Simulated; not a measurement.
CdTe (rock salt)

Space group Fm-3m (No. 225); a = 5.999 Å, b = 5.999 Å, c = 5.999 Å, α = 90.00°, β = 90.00°, γ = 90.00°

```csv
atom,site,symmetry,x,y,z
Cd,4a,m-3m,0.0000,0.0000,0.0000
Te,4b,m-3m,0.5000,0.5000,0.5000
```
(The calculation used a cell of 2 atoms; values per cell refer to that cell.)

Tetragonal (Bain) path: ratio = (stretch along [001]) / (stretch normal to [001]), with the cubic cell at 1. The volume and, as far as symmetry lets them, the atoms relax at each ratio.

The numbers are results of PBEsol (plane waves to 420 eV, PAW, scalar-relativistic), not measurements. Energies are extrapolated to zero smearing. Meshes differ from point to point; differences under 0.01 eV/atom mean nothing. k meshes: 13×13×13, 14×14×14, 15×15×15. CdTe was relaxed with its symmetry unable to fall. Spin-orbit coupling is left out, though Te is heavy. This is one of several known forms of CdTe; the measured ambient cells at hand have space group No. 216. The zero of ΔE is the cubic cell at ratio 1.

Q: Predict the ΔE (eV/atom) at ratio = 0.694, 0.729, 0.866, 0.900, 1.106.

A: 
| ratio | ΔE (eV/atom) |
|---|---|
| 0.694 | 0.50 |
| 0.729 | 0.40 |
| 0.866 | 0.09 |
| 0.900 | 0.05 |
| 1.106 | 0.03 |

(A scan under strain: stresses follow from slopes of the energy per volume, elastic moduli from its curvatures.)
